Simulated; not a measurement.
## SnC, one cell by several methods

```yaml
crystal:
  lattice:
    - [0.00000, 2.39961, 2.39961]
    - [2.39961, 0.00000, 2.39961]
    - [2.39961, 2.39961, 0.00000]
  atoms:
    - { symbol: Sn, position: [0.00000, 0.00000, 0.00000] }
    - { symbol: C, position: [0.50000, 0.50000, 0.50000] }
```

Atom numbers follow the list: Sn1, C2.

The cell was built from the rocksalt type and relaxed in the same program, and has space group Fm-3m; it needn't be a known or the stable phase.

No spin–orbit coupling, which matters for the heavy atoms here.

All numbers are computed: DFT, PBE, PAW with the program's default frozen-core files, scalar-relativistic; DFT, PBE, all-electron PAW with datasets made for the crystal, scalar-relativistic; DFT, PBE, all-electron LAPW, scalar-relativistic.

For PAW: a Γ-centred 13×13×13 k mesh, Fermi–Dirac smearing of 0.05 eV, cutoff 420 eV, no spin polarisation. The crystal-made all-electron datasets (AE datasets) take a cutoff of 300 eV at this cell. LAPW targets a basis error of 0.25 meV/atom. The runs share mesh, smearing and spin set-up. Plane-wave (PAW) pressures include the program's estimate of the Pulay term.

Stress and pressure are positive in compression.

Levels count from the Fermi level.

| quantity | PAW | AE datasets | LAPW |
| --- | --- | --- | --- |
| pressure (GPa) | ? | -0.03 | -0.03 |
| highest filled level at U (eV) | -2.131 | -2.130 | -2.130 |
| lowest empty level at U (eV) | 0.436 | 0.436 | 0.436 |
| highest filled level at L (eV) | -8.763 | -8.761 | -8.761 |
| lowest empty level at L (eV) | 0.125 | 0.125 | 0.125 |
| highest filled level at X (eV) | -2.646 | -2.646 | -2.646 |
| lowest empty level at X (eV) | 5.006 | 5.002 | 5.002 |

Fill in "PAW" for the row "pressure (GPa)".

0.01.

Timing: 3 timed runs behind this (inputs of 2 atoms) took 15 to 30 s of wall time each, on one thread (processor not recorded). Launch command: `dft run input.yaml --threads 1 --pin off --max-ram 2048MiB --backend cpu --events-out ev --progress --plain --runs-dir out`. The program was a development build.
